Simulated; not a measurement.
Consider the following.

ScPt3 (Cu3Au type), conventional cell a = 4.0058 Å, b = 4.0058 Å, c = 4.0058 Å, α = 90.00°, β = 90.00°, γ = 90.00°. The calculation uses the primitive cell of 4 atoms, to which meshes and values per cell refer.

E(V) scan at fixed shape, V₀ the volume above. Symmetry pins the atoms to their sites.

Computed with PBE (plane waves to 420 eV, PAW, scalar-relativistic). k mesh 12×12×12 (Γ-centred), Fermi-Dirac smearing 0.05 eV. E stands for the smeared free energy. Compression counts positive. ScPt3 is run without spin polarisation. ScPt3 was relaxed with its symmetry unable to fall. Spin-orbit coupling is left out, though Pt is heavy. The zero of ΔE is the relaxed starting cell.

The scan covers V/V₀ from 0.900 to 1.100 in 11 points.

Task: What is ΔE at V/V₀ = 1.100?

Result: 82 meV/atom.

Task: What is ΔE at V/V₀ = 0.900?

Result: 123 meV/atom.

Task: What pressure does the cell carry at V/V₀ = 0.900?

Result: 27.3 GPa.

(Under strain, the slope of the energy per volume gives the stress and its curvature an elastic modulus.)
